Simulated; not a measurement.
Ti2COS:
```yaml
crystal:
  lattice:
    - [3.09969, 0.00000, 0.00000]
    - [-1.54984, 2.68441, 0.00000]
    - [0.00000, 0.00000, 36.00000]
  atoms:
    - { symbol: O, position: [0.00000, 0.00000, 0.43145] }
    - { symbol: Ti, position: [0.33333, 0.66667, 0.45509] }
    - { symbol: C, position: [0.66667, 0.33333, 0.49178] }
    - { symbol: Ti, position: [0.00000, 0.00000, 0.52491] }
    - { symbol: S, position: [0.33333, 0.66667, 0.56855] }
```
Free-standing layer in the xy plane with vacuum along z and no interaction between images.

Relaxed with r²SCAN+D4.

### Question
Tabulate the total density of states from r²SCAN+D4 in a plane-wave PAW code.

### Answer
States/eV per cell of 5 atoms, means over 0.25 eV bins, energy of the bin centre from the Fermi level.

| E (eV) | total |
|---|---|
| -7.85 | 0.00 |
| -7.60 | 0.00 |
| -7.35 | 0.00 |
| -7.10 | 0.00 |
| -6.85 | 0.00 |
| -6.60 | 0.60 |
| -6.35 | 1.34 |
| -6.10 | 4.38 |
| -5.85 | 1.68 |
| -5.60 | 3.48 |
| -5.35 | 5.67 |
| -5.10 | 6.48 |
| -4.85 | 3.29 |
| -4.60 | 1.44 |
| -4.35 | 1.53 |
| -4.10 | 7.19 |
| -3.85 | 0.57 |
| -3.60 | 0.60 |
| -3.35 | 2.28 |
| -3.10 | 6.05 |
| -2.85 | 4.59 |
| -2.60 | 3.41 |
| -2.35 | 3.45 |
| -2.10 | 2.35 |
| -1.85 | 3.29 |
| -1.60 | 1.66 |
| -1.35 | 1.90 |
| -1.10 | 1.94 |
| -0.85 | 1.28 |
| -0.60 | 0.62 |
| -0.35 | 0.40 |
| -0.10 | 0.67 |
| 0.15 | 1.40 |
| 0.40 | 1.81 |
| 0.65 | 2.59 |
| 0.90 | 1.69 |
| 1.15 | 2.07 |
| 1.40 | 2.40 |
| 1.65 | 5.44 |
| 1.90 | 7.10 |
| 2.15 | 2.41 |
| 2.40 | 5.61 |
| 2.65 | 4.71 |
| 2.90 | 6.49 |
| 3.15 | 4.55 |
| 3.40 | 7.40 |
| 3.65 | 1.57 |
| 3.90 | 0.49 |
| 4.15 | 0.83 |
| 4.40 | 3.31 |
| 4.65 | 2.01 |

Space group P3m1 (Janus MXene-type). The layer was typed in or built on a layer type; whether it exists free-standing was not checked. The cell was relaxed with r²SCAN+D4 under the symmetry of its start; its stability against distortions is not shown here. No spin polarisation was allowed. Without spin polarisation and U, an open-shell compound can come out a false metal.

Potentials: the later of the program's two PAW sets.
